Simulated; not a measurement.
**Two-dimensional ScN4Si2, first-principles data**

ScN4Si2:
```
CELL_PARAMETERS angstrom
      2.96354     0.00000     0.00000
     -1.48177     2.56650     0.00000
      0.00000     0.00000    40.00000
ATOMIC_POSITIONS crystal
  N  0.33333 0.66667 0.41254
  Si 0.66667 0.33333 0.42461
  N  0.66667 0.33333 0.46818
  Sc 0.00000 0.00000 0.50000
  N  0.33333 0.66667 0.53182
  Si 0.33333 0.66667 0.57539
  N  0.66667 0.33333 0.58746
```
Free-standing layer in the xy plane with vacuum along z and no interaction between images.

Method: the unnamed program at the r²SCAN+D4 level (PAW). Lattice and atoms are relaxed at this level; other levels are named.

### Structure

```
Property                                    Result
-------------------------------------  -----------
In-plane lattice                       a = 2.964 Å
Distance between the outermost nuclei       7.00 Å
```

### Electronic structure

```
Quantity                Result
--------------------  --------
Electronic character  metallic
Work function          7.16 eV
```

### Charges

```
Property                                       Result
-------------  --------------------------------------
Bader charges  N -2.35 to -1.74, Si +3.15, Sc +1.86 e
```

Space group P-3m1 (MA2Z4 (octahedral core, outer Z over the far inner Z)-type). The layer was typed in or built on a layer type; whether it exists free-standing was not checked. The cell was relaxed with r²SCAN+D4 under the symmetry of its start; its stability against distortions is not shown here. The workflow began spin-polarised and lost its moments. The results are for the non-magnetic state.

Potentials: the later of the program's two PAW sets.
